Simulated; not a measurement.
Input file for the program:

Input:
```yaml
crystal:
  lattice:
    - [5.5416474024, 3.1040746856, 0.0]
    - [-5.5416474024, 3.1040746856, 0.0]
    - [-0.149326386, 0.0, 4.9976670683]
  atoms:
    - { symbol: Cs, position: [0.6765038122, 0.3234961878, 0.3036989723] }
    - { symbol: Cs, position: [0.3234961878, 0.6765038122, 0.6963010277] }
    - { symbol: W, position: [0.0, 0.0, 0.0] }
    - { symbol: O, position: [0.8583691611, 0.1416308389, 0.8098375486] }
    - { symbol: O, position: [0.1416308389, 0.8583691611, 0.1901624514] }
    - { symbol: F, position: [0.8398778043, 0.7140502537, 0.7750837535] }
    - { symbol: F, position: [0.1601221957, 0.2859497463, 0.2249162465] }
    - { symbol: F, position: [0.7140502537, 0.8398778043, 0.2249162465] }
    - { symbol: F, position: [0.2859497463, 0.1601221957, 0.7750837535] }
kpoints:
  mp_grid: { grid: [5, 5, 6] }
hamiltonian:
  xc: r2scan
  pseudopotentials: { kind: paw }
scf:
  occupations: { method: gaussian, width: 0.01 }
relax:
  f_tol: 0.01
  max_steps: 60
  cell: { stress_tol: 0.015 }
output: { eigenvalues: true }
```

Output (shortened):

```
Pseudopotential: Cs, paw, valence charge 9
Pseudopotential: W, paw, valence charge 14
Pseudopotential: O, paw, valence charge 6
Pseudopotential: F, paw, valence charge 7
Functional definition: r2SCAN
Crystal: 9 atoms, lattice volume = 171.937 Å³
Basis set: ecut = 500 eV, 4381 PW (Γ), exchange–correlation on 192×192×160 points (64 copies of the dense FFT grid, shifted against one another)
Bands: 45, of which v1, the nominal top of the filled ones, is band 36 counted from 1 (35 counted from 0)
Symmetry: 4 space group operations
Space group: C2/m (ITA 12), of the structure as read, at distance tolerance 5.6e-5 Å
k-points: 48 of 150
SCF iter   1: F=—  HF=-26153.438066 eV  |F-HF|=—  |Δ(HF+E_count)|=         —  Δρ=1.27e-2  dr2=4.30e-1  dr2_τ=4.02e-1  ethr=1.77e-3  ⟨swp⟩=7.5  Hψ=9628  notcnv=0
preconditioner: auto → Resta (q_TF=auto, 2.360 Å⁻¹)
SCF iter   2: F=—  HF=-26153.485810 eV  |F-HF|=—  |Δ(HF+E_count)|=   4.77e-2  Δρ=7.91e-3  dr2=5.83e-2  dr2_τ=3.53e-2  ethr=5.98e-4  ⟨swp⟩=3.0  Hψ=4199  notcnv=0  defer=208
SCF iter   3: F=—  HF=-26153.479446 eV  |F-HF|=—  |Δ(HF+E_count)|=   6.36e-3  Δρ=2.88e-3  dr2=1.02e-2  dr2_τ=1.00e-3  ethr=8.09e-5  ⟨swp⟩=2.0  Hψ=3426  notcnv=0  defer=208
SCF iter   4: F=—  HF=-26153.478040 eV  |F-HF|=—  |Δ(HF+E_count)|=   1.41e-3  Δρ=1.24e-3  dr2=1.54e-3  dr2_τ=2.29e-4  ethr=1.41e-5  ⟨swp⟩=3.3  Hψ=3857  notcnv=0  defer=208
SCF iter   5: F=—  HF=-26153.477829 eV  |F-HF|=—  |Δ(HF+E_count)|=   2.12e-4  Δρ=2.63e-4  dr2=1.01e-4  dr2_τ=1.17e-5  ethr=2.13e-6  ⟨swp⟩=2.0  Hψ=3402  notcnv=0  defer=208
SCF iter   6: F=—  HF=-26153.477842 eV  |F-HF|=—  |Δ(HF+E_count)|=   1.35e-5  Δρ=7.49e-5  dr2=1.32e-5  dr2_τ=7.99e-7  ethr=1.40e-7  ⟨swp⟩=2.2  Hψ=3103  notcnv=0  defer=208
SCF iter   7: F=—  HF=-26153.477735 eV  |F-HF|=—  |Δ(HF+E_count)|=   1.08e-4  Δρ=1.84e-5  dr2=7.84e-7  dr2_τ=4.08e-8  ethr=1.84e-8  ⟨swp⟩=2.0  Hψ=3351  notcnv=0  defer=208
SCF iter   8: F=-26153.477735 eV  HF=-26153.477735 eV  |F-HF|=5.86e-9  |Δ(HF+E_count)|=   3.00e-7  Δρ=2.67e-6  dr2=1.77e-8  dr2_τ=1.71e-9  ethr=1.39e-10  ⟨swp⟩=12.1  Hψ=11220  notcnv=0
SCF 1 converged in 8 iterations: F = -26153.477735 eV  dr2 = 1.77e-8
relax step   1: F+E_penalty+E_count = -26153.47773498 eV  Δ(F+E_penalty+E_count) = +0.000e0 eV  max|allowed force component| = 3.886e-3 eV/Å  Δτ_max = 0.0000 Å  P = +0.018 GPa  Ω = 171.937 Å³  (8 SCF iters, dr2 threshold 1.00e-7 eV, accepted)
Crystal: 9 atoms, lattice volume = 172.139 Å³
Basis set: ecut = 500 eV, 4385 PW (Γ), exchange–correlation on 192×192×160 points (64 copies of the dense FFT grid, shifted against one another)
iter 1 solved again at ethr=1.03e-7 eV; its pass at ethr=3.10e-3 eV (dr2=7.40e-5 eV) is discarded
SCF iter   1: F=—  HF=-26153.477474 eV  |F-HF|=—  |Δ(HF+E_count)|=         —  Δρ=2.81e-4  dr2=7.41e-5  dr2_τ=1.03e-3  ethr=1.03e-7  ⟨swp⟩=2.8  Hψ=8419  notcnv=0
preconditioner: auto → Resta (q_TF=auto, 2.359 Å⁻¹)
SCF iter   2: F=—  HF=-26153.477793 eV  |F-HF|=—  |Δ(HF+E_count)|=   3.19e-4  Δρ=1.20e-4  dr2=1.18e-5  dr2_τ=2.09e-6  ethr=1.03e-7  ⟨swp⟩=2.0  Hψ=4128  notcnv=0
SCF iter   3: F=—  HF=-26153.477790 eV  |F-HF|=—  |Δ(HF+E_count)|=   2.83e-6  Δρ=4.75e-5  dr2=2.83e-6  dr2_τ=3.63e-7  ethr=1.64e-8  ⟨swp⟩=3.0  Hψ=3696  notcnv=0
SCF iter   4: F=—  HF=-26153.477674 eV  |F-HF|=—  |Δ(HF+E_count)|=   1.16e-4  Δρ=1.30e-5  dr2=2.70e-7  dr2_τ=2.24e-8  ethr=3.93e-9  ⟨swp⟩=2.3  Hψ=3201  notcnv=0
SCF iter   5: F=—  HF=-26153.477674 eV  |F-HF|=—  |Δ(HF+E_count)|=   6.61e-8  Δρ=9.15e-6  dr2=1.71e-7  dr2_τ=2.51e-8  ethr=3.75e-10  ⟨swp⟩=2.0  Hψ=3408  notcnv=0
SCF iter   6: F=—  HF=-26153.477674 eV  |F-HF|=—  |Δ(HF+E_count)|=   2.18e-8  Δρ=2.90e-6  dr2=1.03e-8  dr2_τ=1.76e-9  ethr=2.37e-10  ⟨swp⟩=2.0  Hψ=3408  notcnv=0
SCF iter   7: F=-26153.477674 eV  HF=-26153.477674 eV  |F-HF|=6.29e-10  |Δ(HF+E_count)|=   5.21e-9  Δρ=7.64e-7  dr2=7.86e-10  dr2_τ=7.18e-11  ethr=4.07e-12  ⟨swp⟩=5.8  Hψ=7829  notcnv=0
SCF 2 converged in 7 iterations: F = -26153.477674 eV  dr2 = 7.86e-10
relax step   2: F+E_penalty+E_count = -26153.47767445 eV  Δ(F+E_penalty+E_count) = +6.053e-5 eV  max|allowed force component| = 2.866e-3 eV/Å  Δτ_max = 0.0018 Å  P = -0.004 GPa  Ω = 172.139 Å³  energy of the carried Pulay correction = -9.079e-5 eV  (7 SCF …
Crystal: 9 atoms, lattice volume = 172.139 Å³
iter 1 solved again at ethr=4.40e-7 eV; its pass at ethr=3.10e-3 eV (dr2=3.17e-4 eV) is discarded
SCF iter   1: F=—  HF=-26153.477871 eV  |F-HF|=—  |Δ(HF+E_count)|=         —  Δρ=2.37e-5  dr2=2.07e-8  dr2_τ=1.29e-8  ethr=4.40e-7  ⟨swp⟩=3.8  Hψ=15237  notcnv=0
preconditioner: auto → Resta (q_TF=auto, 2.359 Å⁻¹)
SCF iter   2: F=—  HF=-26153.477765 eV  |F-HF|=—  |Δ(HF+E_count)|=   1.06e-4  Δρ=1.20e-5  dr2=6.06e-9  dr2_τ=1.42e-7  ethr=2.87e-11  ⟨swp⟩=4.0  Hψ=5653  notcnv=0
SCF iter   3: F=—  HF=-26153.477765 eV  |F-HF|=—  |Δ(HF+E_count)|=   2.55e-8  Δρ=2.23e-6  dr2=3.39e-9  dr2_τ=2.47e-9  ethr=8.41e-12  ⟨swp⟩=2.0  Hψ=3696  notcnv=0
SCF iter   4: F=—  HF=-26153.477765 eV  |F-HF|=—  |Δ(HF+E_count)|=  8.73e-10  Δρ=3.99e-7  dr2=1.44e-10  dr2_τ=6.26e-11  ethr=4.71e-12  ⟨swp⟩=2.2  Hψ=3320  notcnv=0
SCF iter   5: F=—  HF=-26153.477765 eV  |F-HF|=—  |Δ(HF+E_count)|=  4.73e-11  Δρ=1.49e-7  dr2=3.36e-11  dr2_τ=6.55e-12  ethr=1.00e-12  ⟨swp⟩=1.2  Hψ=2168  notcnv=0
SCF iter   6: F=—  HF=-26153.477765 eV  |F-HF|=—  |Δ(HF+E_count)|=  3.64e-12  Δρ=7.58e-8  dr2=8.69e-12  dr2_τ=2.20e-12  ethr=1.00e-12  ⟨swp⟩=6.1  Hψ=9997  notcnv=0
SCF iter   7: F=-26153.477765 eV  HF=-26153.477765 eV  |F-HF|=1.82e-11  |Δ(HF+E_count)|=  7.28e-12  Δρ=1.80e-8  dr2=7.14e-13  dr2_τ=1.85e-13  ethr=1.00e-12  ⟨swp⟩=5.6  Hψ=8703  notcnv=0
SCF 3 converged in 7 iterations: F = -26153.477765 eV  dr2 = 7.14e-13
relax step   3: F+E_penalty+E_count = -26153.47776453 eV  Δ(F+E_penalty+E_count) = -9.009e-5 eV  max|allowed force component| = 2.850e-3 eV/Å  Δτ_max = 0.0000 Å  P = -0.004 GPa  Ω = 172.139 Å³  stress off target by 7.60e-3 GPa  SCF on the basis re-selected at …
basis re-selected at this cell: Δ(F+E_penalty+E_count) = -9.009e-5 eV, ΔP =  0.000 GPa vs the last step
the relaxation is at rest under the 4 symmetry operations that the run kept from its start: a minimum is not shown …
SCF converged after 7 iterations
Free energy (F): -26153.477765 eV
Harris-Foulkes:  -26153.477765 eV  (|F-HF|=1.82e-11)
Internal energy: -26153.477765 eV  (E = F + TS)
E sigma→0 (E₀):  -26153.477765 eV
Fermi energy:    5.441850 eV
--- Per-component energies (eV) ---
  E_band       = -633.892508
  E_kinetic    = 1915.374702
  E_local      = -6233.709086  (includes V_loc(G=0)·N_el)
  E_nonlocal   = 441.246578
  E_hartree    = 2449.796351
  E_xc         = -1037.711677
  E_vxc        = -1211.667664  (∫ρ·V_xc dr)
  E_paw        = -19908.788447  (= ΣΔE_a)
  E_vpaw       = -520.006333  (= ΣTr[D̂ρ^β])
  E_aug_tail   = 0.006070  (compensation charges beyond the density's cutoff)
  E_vtau       = 75.270538  (kinetic-family band-sum trace: ∫τ·v_τ [+ j·A + Jᵃ·Aᵃ] dr)
  E_ewald      = -3779.014616
  E_core_change = -0.677638  (= ΣΔE_core)
  E_smearing   =  0.000000  (= −TS)
  E_closure    =  0.000000  (closes the sum)
  Σ components = -26153.477765   (vs F -26153.477765, Δ=0.00e0)
  [band-id]    e_kinetic+e_local+e_nonlocal+2·e_hartree+e_vxc+e_vpaw+e_augmentation_tail+e_vtau = -633.892494   (vs E_band -633.892508, Δ=1.37e-5)
--- Forces (eV/Å), atoms counted from 1 ---
  atom   1  Cs     0.00084900     0.00000000     0.00015455
  atom   2  Cs    -0.00084900     0.00000000    -0.00015455
  atom   3  W      0.00000000     0.00000000     0.00000000
  atom   4  O     -0.00285040     0.00000000     0.00067551
  atom   5  O      0.00285040     0.00000000    -0.00067551
  atom   6  F     -0.00073629    -0.00019656    -0.00020917
  atom   7  F      0.00073629     0.00019656     0.00020917
  atom   8  F      0.00073629    -0.00019656     0.00020917
  atom   9  F     -0.00073629     0.00019656    -0.00020917
  max |Σ_I F_I| component: 2.17e-19 eV/Å
--- Stress (GPa, compression-positive) ---
       -0.007569       0.000000       0.000486
        0.000000      -0.004270       0.000000
        0.000485       0.000000      -0.000266
  P = ⅓ Tr σ = -0.0040 GPa (-0.040 kbar)
--- Band table (eV; the first three rows and the last of 48) ---
  k-point 0: bands = ["-72.5472", "-36.3103", "-36.2965", "-35.8715", "-20.1902", "-19.9760", "-19.5212", "-19.4717", "-15.6135", "-15.4715", "-13.2416", "-11.7997", "-2.8749", "-2.8613", "-2.5878", "-2.1659", "-2.0609", "-1.8820", "-1.8569", "-1.7300", …
  k-point 1: bands = ["-72.5472", "-36.3103", "-36.2966", "-35.8715", "-20.1777", "-19.9865", "-19.5099", "-19.4843", "-15.6052", "-15.4752", "-13.2496", "-11.7970", "-2.8225", "-2.8191", "-2.5222", "-2.3001", "-2.2096", "-2.0548", "-1.8735", "-1.6116", …
  k-point 2: bands = ["-72.5472", "-36.3102", "-36.2968", "-35.8716", "-20.1514", "-20.0062", "-19.5107", "-19.4886", "-15.5866", "-15.4845", "-13.2657", "-11.7915", "-2.7409", "-2.6708", "-2.5003", "-2.4016", "-2.3512", "-2.2835", "-2.0008", "-1.6760", …
  k-point 47: bands = ["-72.5472", "-36.3103", "-36.2966", "-35.8715", "-20.1710", "-19.9859", "-19.5111", "-19.4863", "-15.6022", "-15.4917", "-13.2707", "-11.7815", "-2.5893", "-2.5624", "-2.4134", "-2.2471", "-2.0545", "-1.8983", "-1.8583", "-1.6608", …
--- Relaxed structure (2 steps of the walk, 2 accepted, 1 SCFs on fresh bases) ---
  F+E_penalty+E_count = -26153.47776453 eV   max|allowed force component| = 2.850e-3 eV/Å   (the final SCF, on the basis selected at the relaxed cell)
  cell:  # Å, volume = 172.1387 Å³
    - [5.542645066009919, 3.1056887293959665, -0.00048024682571169995]
    - [-5.542645066009919, 3.1056887293959665, 0.00048024682571169995]
    - [-0.14978637398944225, 0.0, 5.000052391158004]
  atoms:
    - { symbol: Cs, position: [0.6764696569880182, 0.3235303430119816, 0.303713214999491] }
    - { symbol: Cs, position: [0.32353034301198164, 0.6764696569880183, 0.6962867850005089] }
    - { symbol: W, position: [0.0, 0.0, 0.0] }
    - { symbol: O, position: [0.8583281977100634, 0.14167180228993684, 0.8100960874289547] }
    - { symbol: O, position: [0.14167180228993675, 0.8583281977100635, 0.18990391257104516] }
    - { symbol: F, position: [0.8399081061617775, 0.7143476607781505, 0.7749966853648675] }
    - { symbol: F, position: [0.16009189383822273, 0.28565233922184946, 0.22500331463513232] }
    - { symbol: F, position: [0.7143476607781505, 0.8399081061617775, 0.22500331463513232] }
    - { symbol: F, position: [0.28565233922184946, 0.16009189383822275, 0.7749966853648675] }
```

Cost: roughly 110 core-seconds on shared cores.

The first step of the workflow began from a Materials Project structure, measured or hypothetical; the Crystallography Open Database copy checked does not list it. Its standing as an ambient phase is unchecked. The r²SCAN relaxation kept the symmetry of its start; its stability against distortions is not shown here. No spin polarisation was allowed. No Hubbard U is applied. Spin–orbit coupling is left out wherever it is not named.

Potentials: the later of the program's two PAW sets.

The program is a plane-wave DFT code.
